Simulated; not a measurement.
Bi2Te3 in space group R-3m (No. 166; Bi on 6c, Te on 6c, Te on 3a) at seven volumes, r²SCAN+D4 (plane waves, PAW), shape and atoms relaxed at each. One row is withheld.

| V (Å³/atom) | P (GPa) | gap on the k-mesh (eV) |
|---|---|---|
| 32.167 | 3.74 | 0.50 |
| 33.228 | ? | ? |
| 34.288 | 0.91 | 0.64 |
| 35.349 | 0.00 | 0.74 |
| 36.409 | -0.65 | 0.86 |
| 37.470 | -0.94 | 0.99 |
| 38.530 | -1.04 | 1.06 |

Question: Fit the shown pressures and predict the withheld one.

Answer: P = (3/2)B₀(x^(7/2) − x^(5/2))[1 + (3/4)(B′ − 4)(x − 1)] with x = (V₀/V)^(2/3). Least squares on the six rows gives V₀ = 35.336 Å³/atom, B₀ = 23.4 GPa, B′ = 12.62. At V = 33.228, x = 1.0419 and P = 2.07 GPa. The run itself gave 2.15 GPa.

Question: Do the same for the gap.

Answer: A parabola in y = ln(V/V₀) gives E_g = 0.75 + (3.3)y + (6)y² eV; at y = -0.0615 that is 0.57 eV. The run gave 0.56 eV.

Symmetry was held in the r²SCAN+D4 relaxation. Spin–orbit coupling is left out wherever it is not named.

Potentials: the earlier of the program's two PAW sets. The files were generated under PBE; for other functionals the program regenerates the frozen cores, and for LDA and PBEsol the local potential too.
